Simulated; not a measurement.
Ba2N (space group R-3m)

```
Ba2N
1.0
    2.01055     1.16079     7.59491
   -2.01055     1.16079     7.59491
    0.00000    -2.32158     7.59491
Ba N
2 1
Cartesian
  0.00000   0.00000  16.68105
  0.00000   0.00000   6.10367
  0.00000   0.00000   0.00000
```

Equation-of-state scan: isotropic scaling of the cell above, V₀ being its volume. The atoms relax within the cell's symmetry.

Level of theory: PBE (plane waves to 420 eV, PAW, scalar-relativistic). k mesh 14×14×14 (Γ-centred), Fermi-Dirac smearing 0.05 eV. E stands for the smeared free energy. Ba2N was relaxed with its symmetry unable to fall. ΔE is measured from the relaxed starting cell.

Problem. Estimate the ΔE (meV/atom) for V/V₀ = 0.900, 0.925, 0.950, 1.050, 1.075.

Solution. 
```json
[
 {"V/V₀": "0.900", "ΔE (meV/atom)": "25"},
 {"V/V₀": "0.925", "ΔE (meV/atom)": "14"},
 {"V/V₀": "0.950", "ΔE (meV/atom)": "6"},
 {"V/V₀": "1.050", "ΔE (meV/atom)": "5"},
 {"V/V₀": "1.075", "ΔE (meV/atom)": "11"}
]
```

(Under strain, the slope of the energy per volume gives the stress and its curvature an elastic modulus.)
